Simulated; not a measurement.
Hf (bcc (W type), Im-3m) at seven volumes, the unnamed program at the PBEsol level (PAW), scaled uniformly. One row is withheld.

```csv
V (Å³/atom),P (GPa)
19.352,?
19.990,7.33
20.627,3.44
21.265,0.00
21.903,-3.04
22.541,-5.72
23.179,-8.05
```

Problem. Fit the shown pressures and predict the withheld one.

Solution. Third-order Birch–Murnaghan: P = (3/2)B₀(x^(7/2) − x^(5/2))[1 + (3/4)(B′ − 4)(x − 1)] with x = (V₀/V)^(2/3). Least squares on the six rows gives V₀ = 21.264 Å³/atom, B₀ = 107.5 GPa, B′ = 3.23. At V = 19.352, x = 1.0648 and P = 11.77 GPa. The run itself gave 11.74 GPa.

This is a known high-temperature phase of the composition, computed here at zero pressure and temperature. Symmetry was held in the PBEsol relaxation. At this level the phase is mechanically unstable. The run is not spin-polarised. Spin–orbit coupling is left out wherever it is not named.

Potentials: the earlier of the program's two PAW sets. The files were generated under PBE; for other functionals the program regenerates the frozen cores, and for LDA and PBEsol the local potential too.
